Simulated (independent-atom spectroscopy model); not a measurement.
# NbNiB₂: microprobe k-ratios

Material: NbNiB₂, density 7.404 g/cm³ (from a DFT-relaxed cell). k-ratios are calculated against notional pure-element standards by Monte Carlo with 8000 tracks; absorption is included, secondary fluorescence is not, and H to Be give no line. Absorption of lines under 1 keV comes from tables that are poor there, so their k-ratios are uncertain by tens of per cent; lines near an edge of the matrix are ill-defined too.

Beam 15 keV at normal incidence, take-off angle 52.5°.

| line | mass share (%) | k-ratio | k / mass fraction | escaping fraction | mean depth (nm) |
| --- | --- | --- | --- | --- | --- |
| Nb Lα | 53.6 | 0.474 | 0.88 | 0.82 | 220 |
| Ni Kα | 33.9 | 0.346 | 1.02 | 0.98 | 150 |
| B Kα | 12.5 | 0.0710 | 0.57 | 0.16 | 260 |

Run: 0.80 s of CPU time on 1 thread of Intel(R) Xeon(R) Processor @ 2.60GHz (shared host), peak memory 0.87 GiB. The time includes the standards where they had not yet been cached.
